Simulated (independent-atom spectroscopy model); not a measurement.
Ion backscattering of PrCrGe₃

Material: PrCrGe₃, density 7.32 g/cm³ (from a cell in the Crystallography Open Database). Calculated for a thin film: kinematic factor at the mean atomic weight, Rutherford cross section in the laboratory frame with L'Ecuyer screening, area = atoms × cross section. Energy loss, isotope splitting and nuclear resonances are left out, resolution is ideal, and atoms about as light as the ion give no peak.

Conditions: 0.3 MeV ¹H ions, scattering angle 170°.

| energy (keV) | assignment | relative intensity | kinematic factor | cross section (b/sr) |
| --- | --- | --- | --- | --- |
| 277.8 | Cr | 17.0 | 0.9260 | 8.32 |
| 283.9 | Ge | 90.1 | 0.9464 | 14.7 |
| 291.6 | Pr | 100.0 | 0.9720 | 49.0 |

Q: How do the shares of the listed intensity compare with the atomic fractions?

A: Pr: 48.3 % of the intensity, 20.0 % of the atoms; Ge: 43.5 % of the intensity, 60.0 % of the atoms; Cr: 8.2 % of the intensity, 20.0 % of the atoms. The Rutherford cross section grows roughly as Z².
